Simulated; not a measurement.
Input:

C:
```
CELL_PARAMETERS angstrom
     -1.32281     2.76116     2.32246
      1.32281    -2.76116     2.32246
      1.32281     2.76116    -2.32246
ATOMIC_POSITIONS crystal
  C  0.67014 0.67705 0.34720
  C  0.32986 0.32295 0.65280
  C  0.82986 0.17705 0.00691
  C  0.17014 0.82295 0.99309
  C  0.25000 0.25000 0.00000
  C  0.75000 0.75000 0.00000
```

This is the PBEsol-relaxed structure. x, y and z are the axes in which the lattice vectors are written.

### Question
All from DFT-PBEsol with PAW potentials, unless another level is named. Estimate the bulk modulus (Birch–Murnaghan fit).

### Answer
389 GPa.

### Question
And the elastic constants (relaxed ions, GPa)?

### Answer
C11 = 908, C22 = 1030, C33 = 1310, C12 = 114, C13 = 11.3, C23 = 30.2, C44 = 493, C55 = 330, C66 = 422.

Space group Ibam. The start of the workflow was typed in or built on a structure type; neither database checked (COD, Materials Project) lists it. It is not the phase usual at ambient conditions (space group No. 194, 227). The cell was relaxed with PBEsol under the symmetry of its start; whether a distortion lowers the energy is not shown. The volume moved by 18 % from the start of the relaxation.

Potentials: the earlier of the program's two PAW sets. The files were generated under PBE; for other functionals the program regenerates the frozen cores, and for LDA and PBEsol the local potential too.
